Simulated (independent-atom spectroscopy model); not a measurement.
X-ray reflectivity of InP / Al₂O₃

Model calculation of the specular X-ray reflectivity by Parratt recursion with Névot-Croce roughness and Henke factors; no beam divergence or background; θ is the grazing angle of incidence, not 2θ. Photon energy 10000 eV; layers from the top.

| layer | density (g/cm³) | thickness (nm) | roughness of its top (nm) |
| --- | --- | --- | --- |
| InP | 4.8 | 5.03 | 0.9 |
| Al₂O₃ | 3.95 | substrate | 0.71 |

```
θ (°)  log₁₀ R
  0.1    -0.02
 0.15    -0.04
  0.2    -0.06
 0.25    -0.75
  0.3    -1.31
 0.35    -1.68
  0.4    -1.98
 0.45    -2.25
  0.5    -2.52
 0.55    -2.78
  0.6    -3.04
 0.65    -3.31
  0.7    -3.57
 0.75    -3.82
  0.8    -4.04
 0.85    -4.23
  0.9    -4.40
 0.95    -4.54
    1    -4.68
 1.05    -4.83
  1.1    -5.00
 1.15    -5.19
  1.2    -5.40
 1.25    -5.64
  1.3    -5.90
 1.35    -6.20
  1.4    -6.51
 1.45    -6.82
  1.5    -7.09
 1.55    -7.28
  1.6    -7.40
 1.65    -7.49
  1.7    -7.61
 1.75    -7.75
  1.8    -7.92
 1.85    -8.14
  1.9    -8.39
 1.95    -8.69
```

The reflectivity stays below one half from 0.25° on. Away from its ends the grid shows no minima deeper than 0.02 in log₁₀ R, and log₁₀ R is -8.7 at 1.95°.
